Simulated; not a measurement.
The relaxed structure here is a generated cell of TiNi: the first start was made by placing the elements on the sites of a structure type, and the end was not matched to a known phase here, so it may be hypothetical. Known forms of TiNi include space group No. 221.

The end point of a relaxation of TiNi. Space group Cmcm (No. 63). The numbers are results of PBEsol (plane waves to 420 eV, PAW, scalar-relativistic), not measurements.

```cif
data_Ni4Ti4
_chemical_formula_sum 'Ni4 Ti4'
_space_group_name_H-M_alt 'Cmcm'
_space_group_IT_number 63
_space_group_name_Hall '-C 2c 2'
_cell_length_a 2.88367
_cell_length_b 9.29209
_cell_length_c 3.96655
_cell_angle_alpha 90.000
_cell_angle_beta 90.000
_cell_angle_gamma 90.000
loop_
_atom_site_label
_atom_site_type_symbol
_atom_site_symmetry_multiplicity
_atom_site_Wyckoff_symbol
_atom_site_fract_x
_atom_site_fract_y
_atom_site_fract_z
_atom_site_occupancy
Ni1 Ni 4 c 0.00000 0.08494 0.25000 1
Ti1 Ti 4 c 0.00000 0.35693 0.25000 1
```
(The calculation used a cell of 4 atoms; values per cell refer to that cell.)

### Question
Estimate the magnetic moment that PBEsol returns for this input.

### Answer
Zero (the starting moments vanished).

No spin polarisation in the result: the starting moments vanished. A magnetic state may lie lower.

The run could not lose the symmetry of its start, so the end can be a saddle point.
